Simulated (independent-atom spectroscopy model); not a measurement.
Model calculation of the angle-resolved photoelectron peak ratio of a uniform film on a substrate, with effective attenuation lengths from TPP-2M inelastic mean free paths (nominal band gaps) corrected for elastic scattering by the single-scattering albedo, Dirac-Hartree-Slater cross sections, magic-angle geometry in the dipole approximation. Angles are from the surface normal. Film Al₂O₃ (3.73 g/cm³) on SiC (3.21 g/cm³), photon energy 1486.7 eV, peaks O 1s (film) and C 1s (substrate).

Attenuation lengths: 2.10 nm for the film peak in the film, 2.57 nm for the substrate peak in the film and 2.32 nm in the substrate.

Task: The model is R = R∞·[1 − exp(−d/(L_f cos θ))]/exp(−d/(L_s cos θ)), with L_f and L_s the lengths of the film and substrate peaks in the film, and R∞ = 3.654 the ratio of the two bulk signals. How thick is the film?

```
emission angle (°)  film/substrate ratio
                 0                  1.47
                10                  1.49
                20                  1.57
                30                  1.73
                40                  1.99
                45                  2.19
                50                  2.45
                55                  2.82
```

Result: d = 0.75 nm. At normal emission 1 − exp(−d/L_f) = 0.300 and exp(−d/L_s) = 0.747, which gives R ≈ 1.47.
